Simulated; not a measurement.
The relaxed structure here is a generated cell of GaCuSe2: the first start was made by placing the elements on the sites of a structure type, and the end was not matched to a known phase here, so it may be hypothetical. Known forms of GaCuSe2 include space group No. 122.

The end point of a relaxation of GaCuSe2. Space group R-3m (No. 166), AFLOW prototype ABC2_hR4_166_a_b_c (F5_1, as in NaCrS2). Level of theory: PBE (plane waves to 420 eV, PAW, scalar-relativistic).

```xyz
4
Lattice="1.8790 1.0848 6.1148 -1.8790 1.0848 6.1148 0.0000 -2.1696 6.1148" Properties=species:S:1:pos:R:3 pbc="T T T"
Cu     0.0000     0.0000     0.0000
Ga     0.0000     0.0000     9.1721
Se     0.0000     0.0000     4.6393
Se     0.0000     0.0000    13.7050
```

| Item | Value |
|---|---|
| Volume per atom | 18.70 Å³ |
| Band gap | zero (metallic) |
| Density of states at the Fermi level | about 0.49 states/eV/atom (0.05 eV Fermi–Dirac broadening, 15×15×15 k-mesh) |
| Shortest distances | Cu–Se 2.62 Å; Ga–Se 2.69 Å |
| k-mesh | 15×15×15 |

Band energies at high-symmetry points (eV from the Fermi level; labels of this space group; no spin-orbit coupling), from −5 eV up to 5.0 eV:

```
point                                                                        energies
-----  ------------------------------------------------------------------------------
Γ      -3.16 -3.16 -2.20 -2.20 -2.19 -0.96 -0.95 -0.95 -0.02 0.08 0.08 2.76 4.07 4.07
T               -4.44 -3.16 -3.16 -2.20 -2.20 -1.91 -0.89 -0.89 -0.10 -0.10 2.20 2.94
H2                    -4.47 -4.43 -3.15 -2.73 -2.26 -2.06 -1.87 -1.43 -1.08 1.06 2.28
H0                    -4.47 -4.43 -3.15 -2.73 -2.26 -2.06 -1.87 -1.43 -1.08 1.06 2.28
L                     -4.25 -3.48 -3.29 -2.20 -2.03 -2.02 -1.91 -1.22 -1.04 0.23 1.87
S0               -4.89 -4.19 -3.25 -2.76 -2.28 -2.06 -1.82 -1.55 -1.03 1.02 2.95 4.45
S2               -4.89 -4.19 -3.25 -2.76 -2.28 -2.06 -1.82 -1.55 -1.03 1.02 2.95 4.45
F       -3.09 -3.00 -2.99 -2.97 -2.46 -2.07 -2.01 -1.64 0.11 0.18 2.75 4.16 4.28 4.65
```

No spin polarisation in the result.

The run could not lose the symmetry of its start: the end is stationary, and may be a saddle point rather than a minimum.
